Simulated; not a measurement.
IrO2:
Space group P4₂/mnm (No. 136); a = 4.528 Å, b = 4.528 Å, c = 3.181 Å, α = 90.00°, β = 90.00°, γ = 90.00°

```json
[
 {"atom": "Ir", "site": "2a", "symmetry": "m.mm", "x": "0.0000", "y": "0.0000", "z": "0.0000"},
 {"atom": "O", "site": "4f", "symmetry": "m.2m", "x": "0.3086", "y": "0.3086", "z": "0.0000"}
]
```

Relaxed at zero pressure with DFT-PBE with PAW potentials.

Q: The volume is raised by 6 % and shape and atoms relax at that volume. What pressure results, and how do the axes share the change?

A: -13.3 GPa; a 2.4 %, b 2.4 %, c 1.0 %; the energy rises by 29 meV/atom.

Q: Give the new structure.

A: 
Space group P4₂/mnm (No. 136); a = 4.638 Å, b = 4.638 Å, c = 3.214 Å, α = 90.00°, β = 90.00°, γ = 90.00°

| atom | site | symmetry | x | y | z |
|---|---|---|---|---|---|
| Ir | 2a | m.mm | 0.0000 | 0.0000 | 0.0000 |
| O | 4f | m.2m | 0.3083 | 0.3083 | 0.0000 |

The phase is kept; no other phase was compared at this pressure.

Space group P4_2/mnm (rutile). Symmetry was held in the PBE relaxation; of distortions, only those at the zone centre were tested. No spin polarisation was allowed. Scalar-relativistic: spin–orbit coupling is off unless named, which matters more the heavier the elements.

Potentials: the later of the program's two PAW sets.
